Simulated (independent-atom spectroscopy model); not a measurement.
Simulated without chemical shifts from Dirac-Slater cross sections, dipole angular factors and TPP-2M paths; analyser transmission is flat. The TPP-2M gap parameter is set to 0, which shortens the paths if the solid is an insulator. At this photon energy non-dipole terms are ignored and TPP-2M is extrapolated. Listed are full shells bound by more than 14 eV, with kinetic energy above 150 eV and area above 1 % of the strongest (a doublet is listed only if both partners pass the cuts on binding and kinetic energy, and then whole if its stronger partner passes 1 %); Auger lines and the 2s levels of N, O and F are left out, and shallow levels are bands in real solids. Conditions: photon energy 5414.7 eV, 90° between source and analyser; density 2.473 g/cm³.

Task: Which composition gives this spectrum?

```
binding energy (eV)  relative intensity
               28.3                 1.6
               51.1                 3.7
               88.6                 3.3
              398.7                 8.6
              403.6                 4.5
              498.0                25.9
             1303.0                46.2
             4492.0               100.0
```

In this model the signal per atom, relative to the largest, is 1.00 for the peak at 4492.0, 0.462 for the peak at 1303.0.

A. Mg₇Sc
B. MgSc
C. MgSc₅
D. Mg₃Sc

Result: B. Assignments: 28.3 Sc 3p, 51.1 Sc 3s, 88.6 Mg 2s, 398.7 Sc 2p3/2, 403.6 Sc 2p1/2, 498.0 Sc 2s, 1303.0 Mg 1s, 4492.0 Sc 1s. Intensity over signal per atom gives Sc 100.0/1.00 ≈ 100, Mg 46.2/0.462 ≈ 100, in the ratio 1 : 1.
